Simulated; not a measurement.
BeS (wurtzite, space group No. 186) under volume change, plane-wave PAW r²SCAN, shape and atoms relaxed at each volume.

```
V (Å³/atom)  E − E(relaxed) (meV/atom)  P (GPa)  gap on the k-mesh (eV)
-----------  -------------------------  -------  ----------------------
13.153                            41.2    10.92                    3.70
13.587                            17.4     6.75                    3.85
14.020                             4.1     3.13                    3.97
14.454                             0.0     0.00                    4.09
14.888                             3.8    -2.72                    4.19
15.321                            14.4    -5.07                    4.29
15.755                            30.9    -7.11                    4.38
```

Question: What does a third-order Birch–Murnaghan fit give for V₀, B₀ and B′?

Answer: V₀ = 14.45 Å³/atom, B₀ = 97.1 GPa, B′ = 3.8.

Question: How does the gap respond to pressure near equilibrium?

Answer: dE_g/d ln V ≈ 3.7 eV, so dE_g/dP = −(dE_g/d ln V)/B₀ ≈ -38 meV/GPa (for the gap sampled on this mesh).

Space group P6_3mc (wurtzite). The start of the workflow was typed in or built on a structure type; neither database checked (COD, Materials Project) lists it. COD files the formula under space group No. 216, so this cell is another polymorph or a model. Its standing as an ambient phase is unchecked. The r²SCAN relaxation kept the symmetry of its start; its stability against distortions is not shown here.

Potentials: the later of the program's two PAW sets.
